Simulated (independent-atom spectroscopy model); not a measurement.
Simulated: angle-resolved photoelectron peak ratio of a uniform film on a substrate, with effective attenuation lengths from TPP-2M inelastic mean free paths (nominal band gaps) corrected for elastic scattering by the single-scattering albedo, Dirac-Hartree-Slater cross sections, magic-angle geometry in the dipole approximation. Angles are from the surface normal. Film GaP (3.72 g/cm³) on SrTiO₃ (5.12 g/cm³), photon energy 1486.7 eV, peaks Ga 2p3/2 (film) and O 1s (substrate).

Attenuation lengths: 0.891 nm for the film peak in the film, 1.91 nm for the substrate peak in the film and 1.58 nm in the substrate.

Question: The model is R = R∞·[1 − exp(−d/(L_f cos θ))]/exp(−d/(L_s cos θ)), with L_f and L_s the lengths of the film and substrate peaks in the film, and R∞ = 1.816 the ratio of the two bulk signals. How thick is the film?

```csv
emission angle (°),film/substrate ratio
0,4.33
10,4.42
20,4.70
30,5.24
40,6.25
45,7.06
50,8.23
55,10.1
```

Answer: d = 1.9 nm. At normal emission 1 − exp(−d/L_f) = 0.881 and exp(−d/L_s) = 0.369, which gives R ≈ 4.33.
